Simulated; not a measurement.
Data:

PbS:
```cif
data_PbS
_chemical_formula_sum 'Pb1 S1'
_space_group_name_H-M_alt 'P 1'
_space_group_IT_number 1
_cell_length_a 4.24879
_cell_length_b 4.24879
_cell_length_c 4.24879
_cell_angle_alpha 60.000
_cell_angle_beta 60.000
_cell_angle_gamma 60.000
loop_
_space_group_symop_operation_xyz
  'x, y, z'
loop_
_atom_site_label
_atom_site_type_symbol
_atom_site_fract_x
_atom_site_fract_y
_atom_site_fract_z
_atom_site_occupancy
Pb1 Pb 0.00000 0.00000 0.00000 1
S1 S 0.50000 0.50000 0.50000 1
```

This is the PBE-relaxed structure.

**Question.** All from DFT-PBE with PAW potentials, unless another level is named. Estimate the Bader charges.

**Answer.** Pb +1.00, S -1.00 e.

Space group Fm-3m (rock salt). Symmetry was held in the PBE relaxation; of distortions, only those at the zone centre were tested. Spin–orbit coupling is left out wherever it is not named.

Potentials: the later of the program's two PAW sets.
